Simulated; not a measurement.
InSb (wurtzite)

```
CELL_PARAMETERS angstrom
      4.62302     0.00000     0.00000
     -2.31151     4.00365     0.00000
      0.00000     0.00000     7.61264
ATOMIC_POSITIONS crystal
  In 0.33333 0.66667 0.98800
  In 0.66667 0.33333 0.48800
  Sb 0.33333 0.66667 0.36200
  Sb 0.66667 0.33333 0.86200
```

The slice is a (1 -1 0 0) plane (indices of the conventional cell) through the point (0.333, 0.667, 0.362) (fractional), spanned by u = [110] and v = [001] in vectors of this cell: u (4.62 Å) and v (7.61 Å, at 90° to u). It covers one period; positions are fractions (u, v).

Method: r2SCAN (plane waves to 500 eV, PAW, scalar-relativistic). k mesh 12×12×6. Near the nuclei the fields are pseudised (PAW); where an atom keeps semicore shells as valence, they peak there. InSb was relaxed with its symmetry unable to fall. Spin-orbit coupling is left out, though Sb is heavy. The relaxation of InSb began in Cmc2_1 and ended in this group. This structure of InSb comes from the Materials Project and wasn't matched to a measured cell, so whether it has been observed is unchecked; the measured ambient cells at hand have space group No. 216.

Task: What is the valence density on the shortest In–Sb line in this plane (2.85 Å), at its minimum between the atoms?

Result: 0.34 e/Å³.

Task: The ELF has a maximum in the middle third of the In–Sb line. Where, and how high?

Result: 0.69, 1.5 Å from In.

Task: What is the ELF at the density minimum of the shortest In–Sb line in this plane (2.85 Å)?

Result: 0.5.

Task: Predict the map of the electrostatic potential energy of an electron, from the cell's mean on the slice.

Result: 
```
|xxxx =#%%%%#= xxx|
|xxxx +%@@@@%+ xxx|
|xxx =#%@@@@%#= xx|
|   -*%@@@@@@%*-  |
|::=*#%@@@@@@%#*=:|
| .-+#%@@@@@@%#+-.|
|xx .+#%@@@@%#+. x|
|xxx :*%@@@@%*: xx|
|xxxx +#%@@%#+ xxx|
|xxxx =#%%%%#= xxx|
|xxxx =*####*= xxx|
|xxxx =**++**= xxx|
|xxx :+*+==+*+: xx|
|xx :+**=--=**+: x|
|..-+##*+==+*##+-.|
|**##%%#*++*#%%##*|
|%%%@@%%####%%@@%%|
|@@@@@@@%%%%@@@@@@|
|@@@@@@@%%%%@@@@@@|
|@@@@@@@%%%%@@@@@@|
|@@@@@%%####%%@@@@|
|##%%%%#****#%%%%#|
|-=+###*+==+*###+=|
|   -***=--=***-  |
|xxx -*+=--=+*- xx|
|xxxx +*++++*+ xxx|
|xxxx =******= xxx|
|xxxx -*####*- xxx|
```
Scale: ten equal steps from -2.00 (start of ' ') to 6.23 (end of '@'), in the order ' .:-=+*#%@'. Values: electrostatic potential energy of an electron, from the cell's mean, in eV. The map has 17 points along u (one character each, u = 0 at the left) and 28 along v (v = 0 in the bottom row). Points within 1 Å of a nucleus are blanked (x), as the pseudised field means little there. Values under -2 eV are set to -2. The zero, the cell's mean, hangs on the PAW cores.
